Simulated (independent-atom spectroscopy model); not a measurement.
**Ion backscattering of BaIrO₃**

Material: BaIrO₃, density 9.091 g/cm³ (from a cell in the Crystallography Open Database). Calculated for a thin film: kinematic factor at the mean atomic weight, Rutherford cross section in the laboratory frame with L'Ecuyer screening, area = atoms × cross section. Energy loss, isotope splitting and nuclear resonances are left out, resolution is ideal, and atoms about as light as the ion give no peak.

Conditions: 2.3 MeV ⁴He ions, scattering angle 170°.

```
energy (keV)  assignment  relative intensity  kinematic factor  cross section (b/sr)
         834           O                 2.9            0.3625                0.0560
        2049          Ba                53.1            0.8907                  3.09
        2118          Ir               100.0            0.9207                  5.81
```

Question: How do the shares of the listed intensity compare with the atomic fractions?

Answer: Ir: 64.1 % of the intensity, 20.0 % of the atoms; Ba: 34.0 % of the intensity, 20.0 % of the atoms; O: 1.9 % of the intensity, 60.0 % of the atoms. The Rutherford cross section grows roughly as Z².
